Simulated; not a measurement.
ZnSnN$_{2}$ in space group Pna2_1 (No. 33; Zn on 4a, Sn on 4a, N on 4a, N on 4a) under volume change, DFT-PBEsol with PAW potentials, shape and atoms relaxed at each volume.

```json
[
 {"V (Å³/atom)": "12.176", "E − E(relaxed) (meV/atom)": "(withheld)", "P (GPa)": "(withheld)", "gap on the k-mesh (eV)": "(withheld)"},
 {"V (Å³/atom)": "12.577", "E − E(relaxed) (meV/atom)": "24.8", "P (GPa)": "10.50", "gap on the k-mesh (eV)": "0.29"},
 {"V (Å³/atom)": "12.978", "E − E(relaxed) (meV/atom)": "5.8", "P (GPa)": "4.81", "gap on the k-mesh (eV)": "0.22"},
 {"V (Å³/atom)": "13.380", "E − E(relaxed) (meV/atom)": "0.0", "P (GPa)": "0.00", "gap on the k-mesh (eV)": "0.15"},
 {"V (Å³/atom)": "13.781", "E − E(relaxed) (meV/atom)": "5.3", "P (GPa)": "-4.08", "gap on the k-mesh (eV)": "0.08"},
 {"V (Å³/atom)": "14.182", "E − E(relaxed) (meV/atom)": "19.9", "P (GPa)": "-7.52", "gap on the k-mesh (eV)": "0.02"},
 {"V (Å³/atom)": "14.584", "E − E(relaxed) (meV/atom)": "(withheld)", "P (GPa)": "(withheld)", "gap on the k-mesh (eV)": "0.02"}
]
```

The gap falls steadily on expansion until it has all but closed. The 0.02 eV at the largest volume doesn't follow that trend: the conduction band has probably dropped below the valence-band top there, and what is left is a small splitting between levels on the mesh, not a semiconductor's gap.

Q: Fill in the missing entries.

A: 
- 12.176, E − E(relaxed) (meV/atom): 59.3
- 12.176, P (GPa): 17.21
- 12.176, gap on the k-mesh (eV): 0.36
- 14.584, E − E(relaxed) (meV/atom): 42.5
- 14.584, P (GPa): -10.40

Q: What does a third-order Birch–Murnaghan fit give for V₀, B₀ and B′?

A: V₀ = 13.38 Å³/atom, B₀ = 147 GPa, B′ = 4.6.

Symmetry was held in the PBEsol relaxation. Spin–orbit coupling is left out wherever it is not named.

Potentials: the later of the program's two PAW sets.
